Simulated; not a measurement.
Stability checks on a candidate for NaHF₂

The cell was found from a structure generator's guess, not taken from experiment.

All numbers below come from DFT PBE, scalar-relativistic, plane waves, PAW. Cutoff 420 eV, Γ-centred 6×6×4 mesh (8-atom cell), Gaussian smearing of 0.02 eV, no spin polarisation.

```
CELL_PARAMETERS angstrom
3.52900 0.00000 0.00000
-1.76450 3.05621 0.00000
0.00000 0.00000 9.26013
ATOMIC_POSITIONS crystal
Na 0.00000 0.00000 0.00000
Na 0.00000 0.00000 0.50000
H 0.33333 0.66667 0.25000
H 0.66667 0.33333 0.75000
F 0.66667 0.33333 0.87386
F 0.33333 0.66667 0.37386
F 0.33333 0.66667 0.12614
F 0.66667 0.33333 0.62614
```

The zero of energy is the elements' standard structures at the same level (F₂, H₂ as molecules); no fitted shifts are applied.

Q: These tests were run: energy against the elements; phonons on a 2×2×1 q mesh; elastic tensor. What do they show?

A:

```csv
test,result
energy against the elements,−2.249 eV/atom
phonons on a 2×2×1 q mesh,no imaginary mode on the mesh
elastic tensor,least eigenvalue 6 GPa
```

It fails none of these tests. Whether a mixture of other phases lies lower isn't tested here.

With hydrogen, zero-point motion can shift formation energies by some tens of meV/atom. The run for the phonons used a 6×6×4 k mesh. The run for the elastic tensor used a 6×6×4 k mesh.

Wall-clock times, where recorded: PBE single point (8 atoms), 2.3 s; PBE cell relaxation (2 runs, 8 atoms), 17 to 30 s each; PBE elastic-constant run (8 atoms), 1.9 min; PBE phonon run, 3 min. They ran on one thread of Intel Xeon Platinum 8488C (Sapphire Rapids). This isn't a like-for-like benchmark. The hosts were shared with other jobs. The program was a development build.
